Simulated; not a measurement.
According to plane-wave PAW r²SCAN, SiO2 in the orthorhombic phase (C222_1; Si on 8c, O on 8c, O on 4b, O on 4a) relaxes to a = 4.931 Å, b = 8.821 Å, c = 8.205 Å. Si has 4 nearest neighbours from 1.60 Å (tetrahedral); O on 8c has 2 nearest neighbours from 1.61 Å (bent); O on 4b has 2 nearest neighbours from 1.60 Å (linear); O on 4a has 2 nearest neighbours from 1.61 Å (bent). Its formation energy from the elements is -2.99 eV/atom, with no fitted shifts.

The Kohn–Sham gap is 6.33 eV (smallest direct gap 6.33 eV). HSE06 on the same cell gives 7.49 eV. The electron mass is 0.55 mₑ (isotropic).

An equation-of-state fit gives a bulk modulus of 18.9 GPa. Bader charges are Si +3.37, O -1.69 to -1.68 e.

The first step of the workflow began from a Materials Project structure, measured or hypothetical; the Crystallography Open Database files this formula in space group No. 20, but the cells were not matched. It is not the phase usual at ambient conditions (space group No. 92, 152, 154). The r²SCAN relaxation kept the symmetry of its start; whether a distortion lowers the energy is not shown. The references are the lowest solids computed at this level, not always the standard phases (solids in place of the gases).

Potentials: the later of the program's two PAW sets.
